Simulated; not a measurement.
MgF2 (rutile)

```
CELL_PARAMETERS angstrom
      9.11096     0.00000     0.00000
      4.55548     4.55548     0.00000
      0.00000     0.00000     3.01201
ATOMIC_POSITIONS crystal
  Mg 0.00000 0.50000 0.50000
  Mg 0.50000 0.50000 0.50000
  Mg 0.00000 0.00000 0.00000
  Mg 0.50000 0.00000 0.00000
  F  0.30298 0.19702 0.50000
  F  0.80298 0.19702 0.50000
  F  0.69702 0.80298 0.50000
  F  0.19702 0.80298 0.50000
  F  0.00000 0.30298 0.00000
  F  0.50000 0.30298 0.00000
  F  0.00000 0.69702 0.00000
  F  0.50000 0.69702 0.00000
```

The atoms are displaced by Q × the pattern below (from a DFPT mode at M = (0.5, 0.5, 0.0), largest move 1; Q in Å), at fixed cell. It is one choice among 2 degenerate patterns. (q is in reciprocal vectors of the primitive cell; the cell shown is doubled to hold the pattern.)

| atom | x | y | z |
|---|---|---|---|
| Mg1 | -0.991 | 0.132 | 0.000 |
| Mg2 | 0.991 | -0.132 | 0.000 |
| Mg3 | 0.072 | -0.985 | 0.000 |
| Mg4 | -0.072 | 0.985 | 0.000 |
| F5 | -0.294 | 0.697 | 0.000 |
| F6 | 0.294 | -0.697 | 0.000 |
| F7 | -0.294 | 0.697 | 0.000 |
| F8 | 0.294 | -0.697 | 0.000 |
| F9 | -0.650 | -0.154 | 0.000 |
| F10 | 0.650 | 0.154 | 0.000 |
| F11 | -0.650 | -0.154 | 0.000 |
| F12 | 0.650 | 0.154 | 0.000 |

Computed with LDA (plane waves to 420 eV, PAW, scalar-relativistic). k mesh 7×7×11 (Γ-centred), Fermi-Dirac smearing 0.05 eV. MgF2 was relaxed with its symmetry unable to fall. The relaxation of MgF2 began in Pnnm and ended in this group.

At one point of the scan the forces (eV/Å) are:

| atom | Fx | Fy | Fz |
|---|---|---|---|
| Mg1 | -0.098 | 0.012 | 0.000 |
| Mg2 | 0.098 | -0.012 | 0.000 |
| Mg3 | 0.009 | -0.097 | 0.000 |
| Mg4 | -0.009 | 0.097 | 0.000 |
| F5 | -0.026 | 0.048 | 0.000 |
| F6 | 0.020 | -0.059 | 0.000 |
| F7 | -0.020 | 0.059 | 0.000 |
| F8 | 0.026 | -0.048 | 0.000 |
| F9 | -0.047 | -0.018 | 0.000 |
| F10 | 0.053 | 0.007 | 0.000 |
| F11 | -0.053 | -0.007 | 0.000 |
| F12 | 0.047 | 0.018 | 0.000 |

Q: Which point is it?
A) Q = -0.030 Å
B) Q = -0.090 Å
C) Q = -0.150 Å

A: B, Q = -0.090 Å

(For displaced atoms, the force is minus the slope of the energy, and its curvature is a force constant, which sets phonon frequencies.)
